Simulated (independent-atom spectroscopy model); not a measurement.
## Eu₄Bi₃: ion backscattering

Material: Eu₄Bi₃, density 8.407 g/cm³ (from a DFT-relaxed cell). Simulated ion backscattering from a thin film (Rutherford cross sections with L'Ecuyer screening, mean atomic weights, no energy loss or resonances); ideal resolution, and atoms about as light as the ion give no peak.

Conditions: 0.2 MeV ¹H ions, scattering angle 170°.

| energy (keV) | assignment | relative intensity | kinematic factor | cross section (b/sr) |
| --- | --- | --- | --- | --- |
| 194.8 | Eu | 79.1 | 0.9740 | 122 |
| 196.2 | Bi | 100.0 | 0.9810 | 206 |

Task: How do the shares of the listed intensity compare with the atomic fractions?

Result: Bi: 55.8 % of the intensity, 42.9 % of the atoms; Eu: 44.2 % of the intensity, 57.1 % of the atoms. The Rutherford cross section grows roughly as Z².
